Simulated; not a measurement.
Theory: DFT PBE, scalar-relativistic, plane waves, PAW. Settings: cutoff 420 eV, Γ-centred meshes spaced at most about 0.3 Å⁻¹, and about 0.25 Å⁻¹ or finer for metals (2π included), Gaussian smearing. Spin is collinear in cells that carry moments; the others ran without spin or lost their moments.

Each guess is relaxed in cell and atoms at zero pressure, on a coarse mesh first where it starts far from rest and then on a converged one. The steps can't lower the symmetry of the start, but it can rise. Energies are static (0 K, no zero-point motion).

Two unrelaxed guesses for LaRhS3:

A. (collinear spin from parallel moments)

```cif
data_structure
_symmetry_space_group_name_H-M 'Pm-3m'
_symmetry_Int_Tables_number 221
_cell_length_a 4.7918
_cell_length_b 4.7918
_cell_length_c 4.7918
_cell_angle_alpha 90.000
_cell_angle_beta 90.000
_cell_angle_gamma 90.000
_cell_volume 110.03
loop_
_atom_site_label
_atom_site_type_symbol
_atom_site_symmetry_multiplicity
_atom_site_Wyckoff_symbol
_atom_site_fract_x
_atom_site_fract_y
_atom_site_fract_z
_atom_site_occupancy
La1 La 1 b 0.50000 0.50000 0.50000 1
Rh1 Rh 1 a 0.00000 0.00000 0.00000 1
S1 S 3 c 0.00000 0.50000 0.50000 1
```

B. (collinear spin from parallel moments)

```cif
data_structure
_symmetry_space_group_name_H-M 'Pm-3m'
_symmetry_Int_Tables_number 221
_cell_length_a 5.0346
_cell_length_b 5.0346
_cell_length_c 5.0346
_cell_angle_alpha 90.000
_cell_angle_beta 90.000
_cell_angle_gamma 90.000
_cell_volume 127.61
loop_
_atom_site_label
_atom_site_type_symbol
_atom_site_symmetry_multiplicity
_atom_site_Wyckoff_symbol
_atom_site_fract_x
_atom_site_fract_y
_atom_site_fract_z
_atom_site_occupancy
La1 La 1 b 0.50000 0.50000 0.50000 1
Rh1 Rh 1 a 0.00000 0.00000 0.00000 1
S1 S 3 d 0.50000 0.00000 0.00000 1
```

Question: Which guess leads to the lower structure, and by how much?

Answer: B ends lower, by 1.37 eV/atom. A: Pm-3m at 22.0 Å³/atom → Pm-3m (cubic perovskite type) at 33.1 Å³/atom; B: Pm-3m at 25.5 Å³/atom → Pm-3m (cubic perovskite type) at 20.4 Å³/atom. Counting S atoms around La and Rh (those within 1.25 times the shortest such distance or 1.15 times the sum of covalent radii, 1.27 where that leaves under three; the shortest distance is added where it exceeds 1.18 times the sum of covalent radii), the end of A has La 6, Rh 12 from 3.9 Å and the end of B has La 12, Rh 6. End of A. Conventional cell: a = 5.492 Å. La has 6 S at 2.75 Å; Rh is surrounded by 12 S at 3.88 Å (long against the sum of covalent radii); S is surrounded by 2 La at 2.75 Å, 4 Rh at 3.88 Å and 8 S at 3.88 Å. End of B. Conventional cell: a = 4.675 Å. Around La lie 12 S at 3.31 Å; Rh is surrounded by 6 S at 2.34 Å; around S lie 2 Rh at 2.34 Å, 4 La at 3.31 Å and 8 S at 3.31 Å.

Ends held by symmetry can be saddle points. Another magnetic order may lie lower.
